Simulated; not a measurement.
Input:

Input:
```yaml
crystal:
  lattice:
    - [3.8508596829, 0.0, 0.0]
    - [-1.9254298415, 3.3349423118, 0.0]
    - [0.0, 0.0, 4.6460150195]
  atoms:
    - { symbol: Hf, position: [0.3333333333, 0.6666666667, 0.942866653] }
    - { symbol: Hf, position: [0.6666666667, 0.3333333333, 0.442866653] }
    - { symbol: C, position: [0.3333333333, 0.6666666667, 0.432133347] }
    - { symbol: C, position: [0.6666666667, 0.3333333333, 0.932133347] }
kpoints:
  mp_grid: { grid: [12, 12, 9] }
basis: { xc_grid: 2 }
hamiltonian:
  xc: pbe
  pseudopotentials: { paw: { folder: ./paw }, kind: paw }
scf:
  occupations: { method: gaussian, width: 0.05 }
relax:
  f_tol: 0.01
  max_steps: 60
  cell: { stress_tol: 0.015 }
output: { eigenvalues: true }
```

Output (shortened):

```
Pseudopotential: Hf, paw, valence charge 26
Pseudopotential: C, paw, valence charge 4
Functional definition: PBE
Crystal: 4 atoms, lattice volume = 59.666 Å³
Basis set: ecut = 420 eV, 1155 PW (Γ), exchange–correlation on 54×54×64 points (8 copies of the dense FFT grid, shifted against one another)
Bands: 36, of which v1, the nominal top of the filled ones, is band 30 counted from 1 (29 counted from 0)
Symmetry: 12 space group operations
Space group: P63mc (ITA 186), of the structure as read, at distance tolerance 3.9e-5 Å
k-points: 95 of 1296 (time reversal used)
SCF 1 converged in 10 iterations: F = -31948.915731 eV  dr2 = 5.17e-9
relax step   1: F+E_penalty+E_count = -31948.91573097 eV  Δ(F+E_penalty+E_count) = +0.000e0 eV  max|allowed force component| = 9.252e-2 eV/Å  Δτ_max = 0.0000 Å  P = -0.046 GPa  Ω = 59.666 Å³  (10 SCF iters, dr2 threshold 1.00e-7 eV, accepted)
Crystal: 4 atoms, lattice volume = 59.615 Å³
SCF 2 converged in 5 iterations: F = -31948.917065 eV  dr2 = 7.33e-8
relax step   2: F+E_penalty+E_count = -31948.91706523 eV  Δ(F+E_penalty+E_count) = -1.334e-3 eV  max|allowed force component| = 6.999e-2 eV/Å  Δτ_max = 0.0039 Å  P = +0.105 GPa  Ω = 59.615 Å³  energy of the carried Pulay correction = +5.569e-5 eV  (5 SCF …
Crystal: 4 atoms, lattice volume = 59.946 Å³
SCF 3 converged in 6 iterations: F = -31948.917588 eV  dr2 = 2.29e-7
relax step   3: F+E_penalty+E_count = -31948.91758817 eV  Δ(F+E_penalty+E_count) = -5.229e-4 eV  max|allowed force component| = 3.622e-3 eV/Å  Δτ_max = 0.0146 Å  P = -0.987 GPa  Ω = 59.946 Å³  energy of the carried Pulay correction = -3.025e-4 eV  (6 SCF …
Crystal: 4 atoms, lattice volume = 59.553 Å³
SCF 4 converged in 6 iterations: F = -31948.919005 eV  dr2 = 5.95e-8
relax step   4: F+E_penalty+E_count = -31948.91900505 eV  Δ(F+E_penalty+E_count) = -1.417e-3 eV  max|allowed force component| = 1.168e-3 eV/Å  Δτ_max = 0.0040 Å  P = +0.253 GPa  Ω = 59.553 Å³  energy of the carried Pulay correction = +1.225e-4 eV  (6 SCF …
Crystal: 4 atoms, lattice volume = 59.633 Å³
SCF 5 converged in 5 iterations: F = -31948.918984 eV  dr2 = 1.65e-8
relax step   5: F+E_penalty+E_count = -31948.91898366 eV  Δ(F+E_penalty+E_count) = +2.139e-5 eV  max|allowed force component| = 9.315e-4 eV/Å  Δτ_max = 0.0002 Å  P = -0.003 GPa  Ω = 59.633 Å³  energy of the carried Pulay correction = +3.545e-5 eV  (5 SCF …
Crystal: 4 atoms, lattice volume = 59.633 Å³
SCF 6 converged in 7 iterations: F = -31948.918975 eV  dr2 = 9.61e-13
relax step   6: F+E_penalty+E_count = -31948.91897508 eV  Δ(F+E_penalty+E_count) = +8.581e-6 eV  max|allowed force component| = 9.671e-4 eV/Å  Δτ_max = 0.0000 Å  P = -0.004 GPa  Ω = 59.633 Å³  stress off target by 1.12e-2 GPa  SCF on the basis re-selected at …
SCF converged after 7 iterations
Free energy (F): -31948.918975 eV
Harris-Foulkes:  -31948.918975 eV  (|F-HF|=7.28e-12)
Internal energy: -31948.918684 eV  (E = F + TS)
E sigma→0 (E₀):  -31948.918830 eV
Entropy (-TS):   -0.000291 eV (-0.073 meV/atom)
Fermi energy:    15.057930 eV
--- Per-component energies (eV) ---
  E_band       = -78.001288
  E_kinetic    = 985.638268
  E_local      = -13870.546578  (includes V_loc(G=0)·N_el)
  E_nonlocal   = 168.341081
  E_hartree    = 6700.952537
  E_xc         = -627.321229
  E_vxc        = -625.888164  (∫ρ·V_xc dr)
  E_paw        = -15596.163933  (= ΣΔE_a)
  E_vpaw       = -137.451223  (= ΣTr[D̂ρ^β])
  E_aug_tail   = 0.000210  (compensation charges beyond the density's cutoff)
  E_ewald      = -9709.819041
  E_smearing   = -0.000291  (= −TS)
  E_closure    = 0.000000  (closes the sum)
  Σ components = -31948.918975   (vs F -31948.918975, Δ=0.00e0)
--- Forces (eV/Å), atoms counted from 1 ---
  atom   1  Hf     0.00000000     0.00000000    -0.00096707
  atom   2  Hf     0.00000000     0.00000000    -0.00096707
  atom   3  C      0.00000000     0.00000000     0.00096709
  atom   4  C      0.00000000     0.00000000     0.00096709
  max |Σ_I F_I| component: 4.29e-8 eV/Å
--- Stress (GPa, compression-positive) ---
       -0.000333       0.000000       0.000000
        0.000000      -0.000333       0.000000
        0.000000       0.000000      -0.011212
  P = ⅓ Tr σ = -0.0040 GPa (-0.040 kbar)
--- Band table (eV; the first three rows and the last of 95) ---
  k-point 0: bands = ["-46.1320", "-46.0774", "-15.0559", "-14.9072", "-14.9072", "-14.7052", "-14.7052", "-14.4789", "3.3286", "3.8009", "3.9593", "3.9647", "3.9688", "3.9701", "3.9701", "3.9703", "3.9703", "3.9961", "3.9961", "3.9972", "3.9972", "4.0232", …
  k-point 1: bands = ["-46.1304", "-46.0790", "-15.0405", "-14.9011", "-14.9011", "-14.7113", "-14.7113", "-14.4987", "3.3929", "3.7987", "3.9596", "3.9675", "3.9677", "3.9677", "3.9682", "3.9682", "3.9685", "3.9988", "3.9988", "4.0003", "4.0003", "4.0213", …
  k-point 2: bands = ["-46.1256", "-46.0838", "-14.9957", "-14.8836", "-14.8836", "-14.7289", "-14.7289", "-14.5546", "3.5393", "3.7923", "3.9604", "3.9633", "3.9633", "3.9641", "3.9641", "3.9677", "3.9749", "4.0047", "4.0047", "4.0065", "4.0065", "4.0163", …
  k-point 94: bands = ["-46.1014", "-46.1014", "-15.1054", "-15.1054", "-14.9091", "-14.8533", "-14.5612", "-14.5612", "3.9187", "3.9187", "3.9295", "3.9295", "3.9447", "3.9447", "3.9653", "3.9725", "3.9730", "3.9730", "3.9982", "4.0001", "4.0225", "4.0225", …
--- Relaxed structure (5 steps of the walk, 5 accepted, 1 SCFs on fresh bases) ---
  F+E_penalty+E_count = -31948.91897508 eV   max|allowed force component| = 9.671e-4 eV/Å   (the final SCF, on the basis selected at the relaxed cell)
  cell:  # Å, volume = 59.6332 Å³
    - [3.853758451892874, 2.88893600615283e-11, -2.1914833970330494e-19]
    - [-1.9268792259714556, 3.337452719373774, 0.0]
    - [-2.6439978643748284e-19, 0.0, 4.63648179450833]
  atoms:
    - { symbol: Hf, position: [0.3333333333333333, 0.6666666666666666, 0.9379994292993918] }
    - { symbol: Hf, position: [0.6666666666666666, 0.3333333333333333, 0.4379994292993918] }
    - { symbol: C, position: [0.3333333333333333, 0.6666666666666666, 0.437000570700608] }
    - { symbol: C, position: [0.6666666666666666, 0.3333333333333333, 0.9370005707006078] }
```

Cost: very roughly 80 core-seconds on shared cores.

The run's space group is P6_3mc. The Hf–C layers relax to almost flat, which brings the structure close to P6_3/mmc. The start of the workflow was typed in or built on a structure type; the Crystallography Open Database copy checked does not list it. It is not the phase usual at ambient conditions (space group No. 225). Symmetry was held in the PBE relaxation; its stability against distortions is not shown here. The run is not spin-polarised. Spin–orbit coupling is left out wherever it is not named.

Potentials: the earlier of the program's two PAW sets.

The program is a plane-wave DFT code.
